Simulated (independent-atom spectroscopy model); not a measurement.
## X-ray reflectivity of TiSi₂ / Al₂O₃

Model calculation of the specular X-ray reflectivity by Parratt recursion with Névot-Croce roughness and Henke factors; no beam divergence or background; θ is the grazing angle of incidence, not 2θ. Photon energy 8047.8 eV; layers from the top.

```tsv
layer	density (g/cm³)	thickness (nm)	roughness of its top (nm)
TiSi₂	3.66	4.17	0.7
Al₂O₃	3.95	substrate	0.19
```

| θ (°) | log₁₀ R |
| --- | --- |
| 0.1 | -0.01 |
| 0.15 | -0.02 |
| 0.2 | -0.03 |
| 0.25 | -0.05 |
| 0.3 | -0.62 |
| 0.35 | -1.30 |
| 0.4 | -1.72 |
| 0.45 | -2.05 |
| 0.5 | -2.31 |
| 0.55 | -2.53 |
| 0.6 | -2.72 |
| 0.65 | -2.87 |
| 0.7 | -3.01 |
| 0.75 | -3.13 |
| 0.8 | -3.24 |
| 0.85 | -3.35 |
| 0.9 | -3.46 |
| 0.95 | -3.58 |
| 1 | -3.70 |
| 1.05 | -3.83 |
| 1.1 | -3.96 |
| 1.15 | -4.10 |
| 1.2 | -4.26 |
| 1.25 | -4.42 |
| 1.3 | -4.60 |
| 1.35 | -4.79 |
| 1.4 | -4.98 |
| 1.45 | -5.19 |
| 1.5 | -5.38 |
| 1.55 | -5.55 |
| 1.6 | -5.66 |
| 1.65 | -5.73 |
| 1.7 | -5.75 |
| 1.75 | -5.76 |
| 1.8 | -5.77 |
| 1.85 | -5.79 |
| 1.9 | -5.82 |
| 1.95 | -5.87 |
| 2 | -5.94 |
| 2.05 | -6.02 |

The reflectivity stays below one half from 0.3° on. Away from its ends the grid shows no minima deeper than 0.02 in log₁₀ R, and log₁₀ R is -6.0 at 2.05°.
